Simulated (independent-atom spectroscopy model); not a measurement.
X-ray fluorescence of LiMgVO₄

Material: LiMgVO₄, density 3.211 g/cm³ (from a cell in the Crystallography Open Database). Calculated with the Sherman equation for a thick sample under monochromatic light: primary fluorescence only, ideal detector. Only a fixed set of main lines is modelled (Kα, Kβ; from Sc Lℓ, Lη, Lα, Lβ1-4,6,15, Lγ1-3; from Gd Mα and Mβ, which are rough), and Siegbahn partners within 80 eV are merged at their weighted mean. Lines under 1 keV or 0.3 % are left out.

Conditions: 17.479 keV photons, incidence 30°, take-off 60° from the surface.

| energy (keV) | assignment | relative intensity | depth (μm) |
| --- | --- | --- | --- |
| 4.950 | V Kα1,2 | 100.0 | 27 |
| 5.427 | V Kβ1,3 | 16.3 | 33 |

The depth is the 1/e sampling depth of each line in this geometry.

No peak is listed for Li, Mg, O: its lines are not excited, lie outside the range or fall under the cut.
